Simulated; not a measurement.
### Question
Each is relaxed and computed with PBEsol (plane waves, PAW). Which is the only metal?
(A) LiTaO3, P4mm (Ta on 1b, Li on 1a, O on 1b, O on 2c)
(B) TaAs, CsCl type
(C) GaAs, P4_2/mnm (Ga on 4g, As on 4f)
(D) BAs, P6_422 (B on 3c, As on 3d)

### Answer
B, TaAs, CsCl type. TaAs: metal; GaAs: gap 0.48 eV; BAs: gap 0.31 eV (indirect); LiTaO3: gap 2.21 eV (indirect). Constructed cells (a structure type filled with these elements, in neither database checked): TaAs, CsCl type. Typed or built starts, not in the databases checked: GaAs, P4_2/mnm (Ga on 4g, As on 4f); BAs, P6_422 (B on 3c, As on 3d); LiTaO3, P4mm (Ta on 1b, Li on 1a, O on 1b, O on 2c). Not the usual ambient phase: TaAs, CsCl type; GaAs, P4_2/mnm (Ga on 4g, As on 4f); BAs, P6_422 (B on 3c, As on 3d); LiTaO3, P4mm (Ta on 1b, Li on 1a, O on 1b, O on 2c). All cells were relaxed under the symmetry of their starts (and spin orders); stability against distortions was not tested throughout. Rows with no word on spin ran without spin polarisation. Scalar-relativistic: spin–orbit coupling is off unless named, which matters more the heavier the elements.

Potentials: the earlier of the program's two PAW sets. The files were generated under PBE; for other functionals the program regenerates the frozen cores, and for LDA and PBEsol the local potential too.
